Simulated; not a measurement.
A distorted cell of hypothetical Ga (diamond):

```yaml
crystal:
  lattice:
    - [0.00000, 2.89766, 2.95561]
    - [2.89766, 0.00000, 2.95561]
    - [2.89766, 2.89766, 0.00000]
  atoms:
    - { symbol: Ga, position: [0.75000, 0.75000, 0.75000] }
    - { symbol: Ga, position: [0.50000, 0.50000, 0.50000] }
```

The numbers are results of PBEsol (plane waves to 420 eV, PAW, scalar-relativistic), not measurements. k mesh 14×14×14 (Γ-centred), Fermi-Dirac smearing 0.05 eV. The energy includes the smearing's −TS. Compression counts positive. With partly filled bands, the response to shear is sensitive to the k mesh, so small differences along c/a are uncertain. Ga was placed on the diamond prototype; in this space group it isn't among the measured cells at hand, so it is a hypothetical phase, unless it forms under other conditions. Ga was relaxed with its symmetry unable to fall.

**Question.** Give the stress tensor in GPa and the pressure.

**Answer.** 
```
   -1.7      0.0      0.0
    0.0     -1.7      0.0
    0.0      0.0     -1.2
```
The pressure, a third of the trace, is -1.5 GPa.

**Question.** It is the relaxed cell deformed to V/V₀ = 1.040, (c/a)/(c/a)₀ = 1.020, c along z, fractional positions held. What is its energy relative to the relaxed cell?

**Answer.** 4 meV/atom.

(A scan under strain: stresses follow from slopes of the energy per volume, elastic moduli from its curvatures.)
